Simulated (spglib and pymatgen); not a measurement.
MoS2: one structure

The cell below is in an arbitrary setting: basis, origin, orientation and order of atoms are not standard.

```
MoS2
1.0
   -0.52973   -19.56335   -28.38684
   -2.54870   -21.57252   -26.96451
   -2.61121    20.01722    28.13266
Mo S
4 8
Direct
  0.87002   0.81551   0.91001
  0.68448   0.48218   0.57668
  0.49736   0.81551   0.91001
  0.31182   0.48218   0.57668
  0.82501   0.48218   0.57668
  0.26683   0.81551   0.91001
  0.72949   0.81551   0.91001
  0.91501   0.48218   0.57668
  0.54237   0.48218   0.57668
  0.35683   0.81551   0.91001
  0.45235   0.48218   0.57668
  0.63947   0.81551   0.91001
```

**Question.** Reduce this cell to its standard setting and name the space group.

**Answer.** Trigonal, point group -3m, Pearson symbol hP12; the primitive cell holds 12 atoms. Sites, in one of the equivalent choices of origin:

Space group P-3m1 (No. 164); a = 3.184 Å, b = 3.184 Å, c = 34.479 Å, α = 90.00°, β = 90.00°, γ = 120.00°

| atom | site | symmetry | x | y | z |
|---|---|---|---|---|---|
| Mo | 2d | 3m. | 0.3333 | 0.6667 | 0.0936 |
| Mo | 2d | 3m. | 0.6667 | 0.3333 | 0.2791 |
| S | 2d | 3m. | 0.6667 | 0.3333 | 0.0486 |
| S | 2d | 3m. | 0.3333 | 0.6667 | 0.3241 |
| S | 2d | 3m. | 0.3333 | 0.6667 | 0.2341 |
| S | 2d | 3m. | 0.6667 | 0.3333 | 0.1386 |

Structure: Materials Project mp-1027525, relaxed with DFT. Analysis: spglib and pymatgen, 0.01 Å.
